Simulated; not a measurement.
Simulated powder pattern, Fe Kα, λ = 1.93735 Å (kinematic, ideal powder, no thermal factors, no anomalous dispersion; the 30 strongest lines at most, above 1 %, up to 2θ = 90°):

| 2θ (°) | d (Å) | I/Imax (%) |
|---|---|---|
| 30.56 | 3.676 | 94 |
| 35.43 | 3.183 | 4.7 |
| 50.98 | 2.251 | 100 |
| 60.61 | 1.920 | 43 |
| 63.61 | 1.838 | 1.3 |
| 74.97 | 1.592 | 16 |
| 83.08 | 1.461 | 18 |
| 85.75 | 1.424 | 2.0 |

The pattern belongs to a structure relaxed with r²SCAN (plane waves, PAW).

Which compound is it?
A) Mg2Ge, anti-fluorite
B) W2C, P-3m1 (C on 1a, W on 2d)
C) Mg2Sn, fluorite or antifluorite type
D) IrO2, rutile

A, Mg2Ge, anti-fluorite

Give the lattice parameters.

a = 6.367 Å.

Space group Fm-3m (anti-fluorite). The r²SCAN relaxation kept the symmetry of its start; of distortions, only those at the zone centre were tested.

Potentials: the later of the program's two PAW sets.
